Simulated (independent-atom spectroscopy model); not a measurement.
## Ion backscattering of PrSbPd

Material: PrSbPd, density 8.213 g/cm³ (from a DFT-relaxed cell). Simulated ion backscattering from a thin film (Rutherford cross sections with L'Ecuyer screening, mean atomic weights, no energy loss or resonances); ideal resolution, and atoms about as light as the ion give no peak.

Conditions: 1.5 MeV ⁴He ions, scattering angle 170°.

```
energy (keV)  assignment  relative intensity  kinematic factor  cross section (b/sr)
        1292          Pd                61.0            0.8612                  4.88
        1316          Sb                74.9            0.8776                  5.99
        1340          Pr               100.0            0.8933                  8.00
```

Q: How do the shares of the listed intensity compare with the atomic fractions?

A: Pr: 42.4 % of the intensity, 33.3 % of the atoms; Sb: 31.7 % of the intensity, 33.3 % of the atoms; Pd: 25.9 % of the intensity, 33.3 % of the atoms. The Rutherford cross section grows roughly as Z².
